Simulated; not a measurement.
TiSi:
```
TiSi
1.0
    3.10014     0.00000     0.00000
    0.00000     3.10014     0.00000
    0.00000     0.00000     3.10014
Ti Si
1 1
Direct
  0.00000   0.00000   0.00000
  0.50000   0.50000   0.50000
```

This is the r²SCAN-relaxed structure.

### Question
All from DFT-r²SCAN with PAW potentials, unless another level is named. Predict the bulk modulus (Birch–Murnaghan fit).

### Answer
133 GPa.

### Question
Give the elastic constants (relaxed ions, GPa).

### Answer
C11 = -98.0, C12 = 246, C44 = -170.

Space group Pm-3m (CsCl type). A made-up cell: these elements were put on the sites of a structure type; neither database checked (COD, Materials Project) lists it. COD files the formula under space group No. 25. Whether it is the stable phase at ambient conditions was not checked. The cell was relaxed with r²SCAN under the symmetry of its start. At this level the phase is mechanically unstable. No spin polarisation was allowed. As this level gives no gap, shear constants depend on the k-mesh and smearing (Fermi–Dirac, 0.1 eV here).

Potentials: the earlier of the program's two PAW sets. The files were generated under PBE; for other functionals the program regenerates the frozen cores, and for LDA and PBEsol the local potential too.
